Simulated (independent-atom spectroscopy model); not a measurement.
# Cr₃P₂O₈: photoelectron survey

Material: Cr₃P₂O₈, density 3.535 g/cm³ (from a DFT-relaxed cell). Simulated without chemical shifts from Dirac-Slater cross sections, dipole angular factors and TPP-2M paths; analyser transmission is flat. The TPP-2M gap parameter is set to 0, which shortens the paths if the solid is an insulator. The tabulated P 2p energy lies about 5 eV above that of elemental phosphorus, near the values of phosphates. At this photon energy non-dipole terms are ignored and TPP-2M is extrapolated. Listed are full shells bound by more than 14 eV, with kinetic energy above 150 eV and area above 1 % of the strongest (a doublet is listed only if both partners pass the cuts on binding and kinetic energy, and then whole if its stronger partner passes 1 %); Auger lines and the 2s levels of N, O and F are left out, and shallow levels are bands in real solids.

Input settings:

```yaml
task: "xps"
elements: ["Cr", "P", "O"]
counts: [3, 2, 8]
density: 3.535   # g/cm^3
photon_energy: 9251.7   # eV
source_analyser_angle: 60   # deg
valence_electrons: 76
tpp_gap_parameter: 0.0   # eV
```

Conditions: photon energy 9251.7 eV, 60° between source and analyser.

```tsv
binding energy (eV)	assignment	relative intensity
74.1	Cr 3s	2.4
189.3	P 2s	1.9
532.0	O 1s	8.2
574.1	Cr 2p3/2	4.9
583.8	Cr 2p1/2	2.7
696.0	Cr 2s	16.0
2145.5	P 1s	23.0
5989.0	Cr 1s	100.0
```

Question: How do the shares of the listed intensity compare with the atomic fractions?

Answer: Cr: 79.2 % of the intensity, 23.1 % of the atoms; P: 15.6 % of the intensity, 15.4 % of the atoms; O: 5.2 % of the intensity, 61.5 % of the atoms. Subshell cross sections and mean free paths differ from peak to peak.
